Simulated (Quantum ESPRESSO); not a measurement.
SiC is taken in the trigonal space group P3m1 (No. 156), Pearson symbol hP10. Conventional cell: a = 3.077 Å, b = 3.077 Å, c = 12.584 Å, α = 90.00°, β = 90.00°, γ = 120.00°. C1 on 1a is surrounded by 4 Si at 1.883–1.892 Å (tetrahedral). C2 on 1c has 4 Si at 1.883–1.889 Å (tetrahedral). C3 on 1b has 4 Si at 1.884–1.888 Å (tetrahedral). C4 on 1a is coordinated by 4 Si at 1.885–1.888 Å (tetrahedral). C5 on 1b is surrounded by 4 Si at 1.884–1.892 Å (tetrahedral). Si1 on 1a is coordinated by 4 C at 1.883–1.888 Å (tetrahedral). Si2 on 1a is coordinated by 4 C at 1.884–1.892 Å (tetrahedral). Si3 on 1b sees 4 C at 1.883–1.888 Å (tetrahedral). 2 further independent sites are not listed. (Neighbours: up to the widest gap in distance over summed covalent radii, below 1.35, at either atom.)

The geometry is that of Materials Project entry mp-568619, symmetrised and not relaxed again.

Q: What does PBEsol (pw.x of Quantum ESPRESSO, ONCV potentials, without SOC) give for the electronic structure near the Fermi level?

A: The PBEsol gap is indirect, 1.63 eV, from Γ to L; the smallest direct gap is 2.76 eV. 

This is not the ordinary phase of the substance.
